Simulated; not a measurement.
Pt:
```
Pt
1.0
    4.21928     0.00000     0.00000
   -2.10964     3.65401     0.00000
    0.00000     0.00000    26.00000
Pt
2
Direct
  0.33333   0.66667   0.50000
  0.66667   0.33333   0.50000
```
The run is spin-polarised; directions of the spins, atom by atom: ↑ ↑.
The layer is periodic in x and y and isolated along z.

In-plane strain on the PBE-relaxed layer, atoms relaxed; the unnamed program at the PBE level (PAW). Strained cells keep their symmetry and size, so buckling under compression is not allowed; words on stability below refer to the unstrained layer.

```
strain x / y (%)  ΔE (meV/atom)  tension xx (N/m)  tension yy (N/m)  work function (eV)
----------------  -------------  ----------------  ----------------  ------------------
-4 / -4                     [?]               [?]               [?]                 [?]
-2 / -2                    25.4             -2.83             -2.83                6.22
-1 / 0                     -0.1             -0.04             -1.19                6.26
0 / 0                       0.0              0.00              0.00                6.27
1 / 0                      -0.9             -0.54              1.80                6.27
2 / 2                       [?]               [?]               [?]                 [?]
4 / 4                      82.4              3.82              3.82                6.28
```

**Question.** Fill in the missing entries.

**Answer.** 
- -4 / -4, ΔE (meV/atom): 113.5
- -4 / -4, tension xx (N/m): -6.84
- -4 / -4, tension yy (N/m): -6.84
- -4 / -4, work function (eV): 6.11
- 2 / 2, ΔE (meV/atom): 22.1
- 2 / 2, tension xx (N/m): 2.17
- 2 / 2, tension yy (N/m): 2.17
- 2 / 2, work function (eV): 6.28

Space group P6/mmm (flat honeycomb-type). The layer was typed in or built on a layer type; whether it exists free-standing was not checked. It is flat by the symmetry kept. The cell was relaxed with PBE under the symmetry of its start; the table shows that a 1 % stretch along x alone lowers the energy slightly, with negative tension along x, so the hexagonal cell is held by symmetry and is not a minimum. Magnetic state: ferromagnetic; antiferromagnetic starts lost their moments and ended higher in energy on coarser meshes. It is not a proven ground state. Scalar-relativistic: spin–orbit coupling is off unless named, which matters more the heavier the elements.

Potentials: the later of the program's two PAW sets.
